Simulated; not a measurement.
Problem. CsCl (CsCl type, Pm-3m) is relaxed with DFT-LDA with PAW potentials. What lattice parameters of the conventional cell result?

Solution. a = 3.969 Å.

Problem. Is it a metal or does it have a gap at this level?

Solution. A gap of 4.99 eV, direct.

The cell was relaxed with LDA under the symmetry of its start. Spin–orbit coupling is left out wherever it is not named.

Potentials: the earlier of the program's two PAW sets. The files were generated under PBE; for other functionals the program regenerates the frozen cores, and for LDA and PBEsol the local potential too.
